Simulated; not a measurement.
## Mg3SnO, first-principles data

Mg3SnO:
```
CELL_PARAMETERS angstrom
      4.34816     0.00000     0.00000
      0.00000     4.34816     0.00000
      0.00000     0.00000     4.34816
ATOMIC_POSITIONS crystal
  Sn 0.00000 0.00000 0.00000
  O  0.50000 0.50000 0.50000
  Mg 0.50000 0.50000 0.00000
  Mg 0.50000 0.00000 0.50000
  Mg 0.00000 0.50000 0.50000
```

Space group Pm-3m (No. 221), anti-perovskite; conventional cell a = 4.348 Å, b = 4.348 Å, c = 4.348 Å, α = 90.00°, β = 90.00°, γ = 90.00°.

Method: DFT-PBEsol with PAW potentials. Geometry: relaxed at this level of theory. Other levels are named where they apply.

Cell and energy:

| Property | Result |
|---|---|
| Volume per atom | 16.44 Å³ |
| Density | 4.19 g/cm³ |
| Formation energy from the elements (no fitted shifts) | -1.07 eV/atom |

Electronic structure:

| Property | Result |
|---|---|
| Electronic character | metallic (no gap) |
| Density of states at the Fermi level | 0.10 states/eV per atom (mean over ±0.08 eV) |
| Gap with spin–orbit coupling | none (metallic) |

Mechanics:

| Item | Result |
|---|---|
| Bulk modulus (Birch–Murnaghan fit) | 73.6 GPa |
| Pressure derivative B′ | 4.0 |
| Elastic constants (relaxed ions, GPa) | C11 = 126, C12 = 47.7, C44 = 52.9 |
| Mechanical stability | stable (all eigenvalues of C positive) |
| Hill bulk and shear moduli | 73.7 and 46.8 GPa |
| Young's modulus | 116 GPa |
| Poisson's ratio | 0.24 |
| Debye temperature from the elastic constants | 434 K |

Phonons:

| Item | Value |
|---|---|
| Highest zone-centre frequency | 318 cm⁻¹ |
| Zone-centre stability | no imaginary mode at Γ |

The start of the workflow was typed in or built on a structure type; neither database checked (COD, Materials Project) lists it. Its standing as an ambient phase is unchecked. The cell was relaxed with PBEsol under the symmetry of its start. As this level gives no gap, shear constants depend on the k-mesh and smearing (Fermi–Dirac, 0.1 eV here). As this level gives no gap, phonon frequencies hold no LO–TO term and depend on the k-mesh and smearing (Fermi–Dirac, 0.1 eV here). The references are the lowest solids computed at this level, not always the standard phases (solids in place of the gases). Spin–orbit coupling is left out wherever it is not named.

Potentials: the earlier of the program's two PAW sets. The files were generated under PBE; for other functionals the program regenerates the frozen cores, and for LDA and PBEsol the local potential too.
